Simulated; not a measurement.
# Run on ThCo5 (P6/mmm) — free moments from the typed start

Level of theory: DFT, PBEsol, PAW with the program's default frozen-core files, scalar-relativistic.

Command: `dft run input.yaml --threads 4 --pin off --max-ram 10240MiB --backend cpu --events-out ev --progress --plain --runs-dir out`

```yaml
crystal:
  lattice:
    - [4.999, 0.0, 0.0]
    - [-2.4995, 4.3292609935, 0.0]
    - [0.0, 0.0, 4.0015]
  atoms:
    - { symbol: Th, position: [0.0, 0.0, 0.0] }
    - { symbol: Co, position: [0.5, 0.0, 0.5], spin: 2.0 }
    - { symbol: Co, position: [0.5, 0.5, 0.5], spin: 2.0 }
    - { symbol: Co, position: [0.0, 0.5, 0.5], spin: 2.0 }
    - { symbol: Co, position: [0.3333333333, 0.6666666667, 0.0], spin: 2.0 }
    - { symbol: Co, position: [0.6666666667, 0.3333333333, 0.0], spin: 2.0 }
magnetization:
  spin_polarized: true
kpoints:
  mp_grid: { grid: [7, 7, 8] }
scf:
  occupations: { method: fermi_dirac, width: 0.08 }
  lower_state_search: "off"
hamiltonian:
  xc: pbesol
  pseudopotentials: { kind: paw }
output:
  forces: true
  stress: true
  eigenvalues: true
  populations: true
  write_density: true
  write_potential: true
  elf: true
  volumetric_format: npy
```

Output:

```
Th: projections on atomic orbitals take those of the free atom [Xe 4f14 5d10] 5f0 6s2 6p6 6d2 7s2, of charge +0.00 (hamiltonian.pseudopotentials.projection_atoms); the dataset's partial waves leave at most 9.8e-5 of an orbital's norm unspanned inside its sphere
Engine: dft
Pseudopotentials: kind: paw
Pseudopotential: Th, paw, valence charge 12, recommended cutoff 420 eV (normal), Th.paw
Pseudopotential: Co, paw, valence charge 17, recommended cutoff 420 eV (normal), Co.paw
Functional definition: PBEsol
  exchange = pbesol_x
  correlation = pbesol_c
Crystal: 6 atoms, lattice volume = 86.600 Å³
Basis set: ecut = 420 eV, 1687 PW (Γ), exchange–correlation on 72×72×54 points (8 copies of the dense FFT grid, shifted against one another)
Bands: 65, of which v1, the nominal top of the filled ones, is band 49 counted from 1 (48 counted from 0)
Symmetry: 24 space group operations
Space group: P6/mmm (ITA 191), of the structure as read, at distance tolerance 4.4e-5 Å
Magnetic group: BNS 191.233 (UNI 1463), of the structure as read, at distance tolerance 4.4e-5 Å
k-points: 40 of 392
Non-local potential: Th, projectors of the file, l = 0: 3, l = 1: 2, l = 2: 2, l = 3: 3
Non-local potential: Co, projectors of the file, l = 0: 3, l = 1: 2, l = 2: 3, l = 3: 1
PAW form: soft (Blöchl's): semilocal exchange-correlation on the pseudo side does not see the compensation charge
PAW frozen core: Th, regenerated for the run's functional, and the local potential with it (the file was generated under x = pbe(κ = 0.804, μ = 0.2195149727645171), c = pbe(β = 0.06672455060314922))
PAW frozen core: Co, regenerated for the run's functional, and the local potential with it (the file was generated under x = pbe(κ = 0.804, μ = 0.2195149727645171), c = pbe(β = 0.06672455060314922))
PAW one-centre angular grid: Th, 590 points (default); XC on 64 Gauss nodes
PAW one-centre angular grid: Co, 590 points (default); XC on 64 Gauss nodes
Initial density: superposition of atomic densities (chi_scale 0.1, normalization cell, long waves kept (reshape's long-wave potential 0.00 eV rms))
Starting moments: Σ|m| = 10 μB on 5 of 6 sites
[...]
  atom   3  Co     0.00000000    -0.00000000     0.00000000
  atom   4  Co    -0.00000000     0.00000000     0.00000000
  atom   5  Co     0.00000000    -0.00000000     0.00000000
  atom   6  Co     0.00000000     0.00000000    -0.00000000
  max |Σ_I F_I| component: 1.68e-29 eV/Å
--- Stress (GPa, compression-positive) ---
      -10.216377       0.000000       0.000000
        0.000000     -10.216377      -0.000000
        0.000000      -0.000000      -9.105895
  P = ⅓ Tr σ = -9.8462 GPa (-98.462 kbar)
--- Band table (eV; the first three rows and the last of 80) ---
  k-point 0 ↑: bands = ["-78.2918", "-78.2614", "-78.2614", "-78.1545", "-78.1534", "-41.9084", "-41.8394", "-41.7496", "-41.7496", "-41.7219", "-41.6408", "-41.6408", "-41.5765", "-41.5765", "-41.5502", "-41.5194", "-41.5026", "-41.5026", "-41.4715", "-41.4715", "-21.5155", "0.3569", "0.3569", "0.7270", "9.3897", "12.4406", "13.2724", "13.2724", "13.3384", "13.4348", "13.4348", "13.7044", "13.887 …
  k-point 1 ↑: bands = ["-78.2911", "-78.2614", "-78.2614", "-78.1545", "-78.1540", "-41.9187", "-41.8291", "-41.7484", "-41.7484", "-41.7116", "-41.6478", "-41.6478", "-41.5765", "-41.5765", "-41.5609", "-41.5194", "-41.4955", "-41.4955", "-41.4727", "-41.4727", "-21.5126", "0.3633", "0.3633", "0.6346", "9.5881", "12.4726", "13.2430", "13.2430", "13.3433", "13.5009", "13.5076", "13.5076", "13.930 …
  k-point 2 ↑: bands = ["-78.2895", "-78.2614", "-78.2614", "-78.1557", "-78.1545", "-41.9401", "-41.7999", "-41.7455", "-41.7455", "-41.6900", "-41.6626", "-41.6626", "-41.5909", "-41.5765", "-41.5765", "-41.5194", "-41.4806", "-41.4806", "-41.4757", "-41.4757", "-21.5055", "0.3790", "0.3790", "0.4223", "10.1392", "12.5206", "12.9453", "13.1716", "13.1716", "13.7249", "13.7249", "13.8754", "14.07 …
  k-point 39 ↓: bands = ["-76.5710", "-76.5703", "-76.5600", "-76.5550", "-76.5440", "-40.1748", "-40.1418", "-40.0951", "-40.0742", "-40.0632", "-39.9866", "-39.9854", "-39.9814", "-39.9638", "-39.9621", "-39.9470", "-39.9363", "-39.9207", "-39.9167", "-39.9097", "-21.5998", "0.0243", "0.1656", "0.2025", "12.4522", "12.9243", "13.3362", "13.5682", "14.3376", "14.4169", "14.9894", "15.1233", "15.2 …
--- Löwdin populations: 6 sites ---
  site symbol       q [e]    m [muB]
     0     Th     12.6096    -0.5482
     1     Co     16.6997     1.4496
     2     Co     16.6997     1.4496
     3     Co     16.6997     1.4496
     4     Co     16.6768     1.3499
     5     Co     16.6768     1.3499
  spilling = 0.009667 (of n_electrons = 97.000000)
```

populations.tsv:

```
# site	symbol	l	j	q_up	q_dn
# orbitals = lowdin
# n_electrons = 97.000000
# spilling = 0.009667
# projection_atom_Th: [Xe 4f14 5d10] 5f0 6s2 6p6 6d2 7s2
0	Th	0_6S	-	0.974937	0.974559
0	Th	0_7S	-	0.414465	0.438511
0	Th	1_6P	-	2.975091	2.974419
0	Th	2_6D	-	1.388564	1.799841
0	Th	3_5F	-	0.277665	0.391588
1	Co	0_3S	-	0.991856	0.992226
1	Co	0_4S	-	0.435980	0.451107
1	Co	1_3P	-	2.997770	2.997889
1	Co	2_3D	-	4.649042	3.183837
2	Co	0_3S	-	0.991856	0.992226
2	Co	0_4S	-	0.435980	0.451107
2	Co	1_3P	-	2.997770	2.997889
2	Co	2_3D	-	4.649042	3.183837
3	Co	0_3S	-	0.991856	0.992226
3	Co	0_4S	-	0.435980	0.451107
3	Co	1_3P	-	2.997770	2.997889
3	Co	2_3D	-	4.649042	3.183837
4	Co	0_3S	-	0.989084	0.989501
4	Co	0_4S	-	0.419097	0.421630
4	Co	1_3P	-	2.996113	2.996380
4	Co	2_3D	-	4.609048	3.255926
5	Co	0_3S	-	0.989084	0.989501
5	Co	0_4S	-	0.419097	0.421630
5	Co	1_3P	-	2.996113	2.996380
5	Co	2_3D	-	4.609048	3.255926
```

Site moments (μB): Th1 -0.19, Co2 1.44, Co3 1.44, Co4 1.44, Co5 1.34, Co6 1.34. Cell moment 6.30 μB.

The magnetic group in the log treats spin as a scalar label, without spin–orbit coupling.

The PAW files were made with PBE; the program remakes their cores once for the run's functional and then keeps them frozen. The runs typed with the search for lower states off end where their start leads. Spin–orbit coupling is left out although heavy atoms are present. None of this fixes the real material's magnetic order: only patterns that fit the cell were computed, at zero temperature, with a functional that can overstate moments.

It took 9.8 s on 4 threads of Intel(R) Xeon(R) Platinum 8488C (Sapphire Rapids), on a shared host, peak memory 0.73 GiB.
